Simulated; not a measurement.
SiNi2 (Pnma), relaxed and computed with several functionals (plane waves, PAW).

```tsv
functional	a (Å)	c (Å)	V (Å³/atom)	ΔH_f (eV/atom)	B₀ by P(V) fit (GPa)
r²SCAN	4.949	7.005	10.67	-0.53	207
PBE	5.030	7.070	11.05	-0.55	181
PBEsol	4.923	7.004	10.62	-0.63	214
```

All cells were relaxed under the symmetry of their starts (and spin orders); stability against distortions was not tested throughout. Rows with no word on spin ran without spin polarisation.

Potentials: the earlier of the program's two PAW sets. The files were generated under PBE; for other functionals the program regenerates the frozen cores, and for LDA and PBEsol the local potential too.

The program is a plane-wave DFT code.

Formation energies count from the lowest solids of the elements computed at the same level, not from gases.
